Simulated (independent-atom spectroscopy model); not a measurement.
Calculated with the Sherman equation for a thick sample under monochromatic light: primary fluorescence only, ideal detector. Only a fixed set of main lines is modelled (Kα, Kβ; from Sc Lℓ, Lη, Lα, Lβ1-4,6,15, Lγ1-3; from Gd Mα and Mβ, which are rough), and Siegbahn partners within 80 eV are merged at their weighted mean. Lines under 1 keV or 0.3 % are left out. Conditions: 8.048 keV photons, incidence 30°, take-off 60° from the surface.

Problem. Which composition gives this spectrum?

| energy (keV) | relative intensity |
| --- | --- |
| 2.422 | 57.8 |
| 2.525 | 34.9 |
| 3.335 | 3.1 |
| 3.606 | 1.5 |
| 3.768 | 100.0 |
| 4.029 | 59.3 |
| 4.101 | 24.3 |
| 4.173 | 0.91 |
| 4.302 | 16.1 |
| 4.572 | 8.3 |
| 4.829 | 5.1 |

A. Bi₄Te₃
B. Bi₈Te₉
C. BiTe₃
D. Bi₁₀Te₇

Solution. B. Assignments: 2.422 Bi Mα1,2, 2.525 Bi Mβ, 3.335 Te Lℓ, 3.606 Te Lη, 3.768 Te Lα1,2, 4.029 Te Lβ1, 4.101 Te Lβ3,4, 4.173 Te Lβ6, 4.302 Te Lβ2,15, 4.572 Te Lγ1, 4.829 Te Lγ2,3. In a thick sample the intensity ratios also depend on absorption in the matrix, so the composition follows only by matching a full calculation.
